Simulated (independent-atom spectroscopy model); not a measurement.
# X-ray reflectivity of BaTiO₃ / MgF₂ / Al₂O₃

Calculated: specular X-ray reflectivity by Parratt recursion with Névot-Croce roughness and Henke factors; no beam divergence or background; θ is the grazing angle of incidence, not 2θ. Photon energy 6930.3 eV; layers from the top.

| layer | density (g/cm³) | thickness (nm) | roughness of its top (nm) |
| --- | --- | --- | --- |
| BaTiO₃ | 5.42 | 10.3 | 0.86 |
| MgF₂ | 3.15 | 2.63 | 0.15 |
| Al₂O₃ | 3.95 | substrate | 0.81 |

(θ (°), log₁₀ R): (0.100, -0.04), (0.150, -0.06), (0.200, -0.08), (0.250, -0.12), (0.300, -0.19), (0.350, -0.60), (0.400, -0.78), (0.450, -0.99), (0.500, -1.29), (0.550, -1.71), (0.600, -2.29), (0.650, -2.85), (0.700, -2.65), (0.750, -2.44), (0.800, -2.40), (0.850, -2.48), (0.900, -2.68), (0.950, -3.00), (1.000, -3.52), (1.050, -4.45), (1.100, -4.30), (1.150, -3.77), (1.200, -3.58), (1.250, -3.54), (1.300, -3.62), (1.350, -3.79), (1.400, -4.07), (1.450, -4.50), (1.500, -5.26), (1.550, -6.51), (1.600, -5.16), (1.650, -4.78), (1.700, -4.63), (1.750, -4.60), (1.800, -4.65), (1.850, -4.77), (1.900, -4.97), (1.950, -5.24), (2.000, -5.51), (2.050, -5.60)

The reflectivity stays below one half from 0.35° on. Away from its ends the grid shows 3 minima deeper than 0.02 in log₁₀ R, and log₁₀ R is -5.6 at 2.05°.
